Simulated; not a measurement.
Pd:
```
CELL_PARAMETERS angstrom
      2.56536     0.00000     0.00000
      0.00000     2.56536     0.00000
      0.00000     0.00000     2.56536
ATOMIC_POSITIONS crystal
  Pd 0.00000 0.00000 0.00000
```

Relaxed with PBEsol. Special points in fractions of this cell's reciprocal vectors: Γ (0.000, 0.000, 0.000); X (0.000, 0.500, 0.000); M (0.500, 0.500, 0.000); R (0.500, 0.500, 0.500).

Task: List the band energies nearest the Fermi level at these points for PBEsol with spin–orbit coupling in a plane-wave PAW code.

Result: In eV from the Fermi level; about four levels below and three above (degenerate sets whole), none deeper than 8.9 eV; … stands for higher levels left out; points with the same levels are listed once.

```tsv
k	below	above
Γ	-0.07 -0.07 -0.07 -0.07	0.27 0.27 …
X	-1.75 -1.75 -1.56 -1.56	0.17 0.17 0.21 0.21
M	-1.42 -1.42 -1.24 -1.24	1.27 1.27 5.27 5.27
R	-4.26 -4.26 -4.26 -4.26 -4.02 -4.02	1.37 1.37 1.37 1.37
```

Space group Pm-3m (simple cubic). The cell is a constructed one: a structure type filled with these elements; neither database checked (COD, Materials Project) lists it. It is not the phase usual at ambient conditions (space group No. 225). The PBEsol relaxation kept the symmetry of its start. At this level the phase is mechanically unstable. The run is not spin-polarised.

Potentials: the earlier of the program's two PAW sets. The files were generated under PBE; for other functionals the program regenerates the frozen cores, and for LDA and PBEsol the local potential too.
